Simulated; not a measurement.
## A decomposition energy, worked out: H3PtPb

The calculation used DFT PBE, scalar-relativistic, plane waves, PAW. All cells share a 420 eV cutoff and Γ-centred k meshes spaced at most about 0.3 Å⁻¹ (about 0.25 or finer for metals, 2π included). No spin polarisation.

Energies over the elements count from the elements' standard structures at the same level (H₂ as a molecule), with no fitted energy shifts.

All energies are static (0 K, no zero-point motion). These runs have no spin–orbit coupling, which can matter for Pb and Pt. With hydrogen, zero-point motion can shift formation energies by some tens of meV/atom.

A trial structure of H3PtPb (reached from: random cell; relaxed: space group R-3m (No. 166), a = 3.756 Å, c = 14.260 Å) has a formation energy of 0.231 eV/atom. At its composition the lowest mixture among the elements and 5 reference phases computed alike (others may be missing) consists of these:

```csv
phase,source,ΔE_f (eV/atom)
H2 (gas),element,0.000
PtPb (P6_3/mmc),Materials Project,-0.220
```

Q: Write the balanced decomposition and find its energy per atom, per formula unit and per mole of formula units.

A: Balancing H, Pt and Pb gives 2 H3PtPb → 3 H2 + 2 PtPb. The left side holds 10 atoms, and the products take 6/10 (H2) and 4/10 (PtPb) of them. The mixture therefore lies at 6/10 × (0.000) + 4/10 × (-0.220) = -0.088 eV/atom. The reaction energy is -0.088 − (0.231) = -0.319 eV/atom. Times 5 atoms that is -1.595 eV per H3PtPb, and times 96.485 it is -154 kJ per mole of H3PtPb. Decomposition is downhill, so the trial structure is unstable against this mixture. Entropy of the gas would favour the products further at finite temperature.
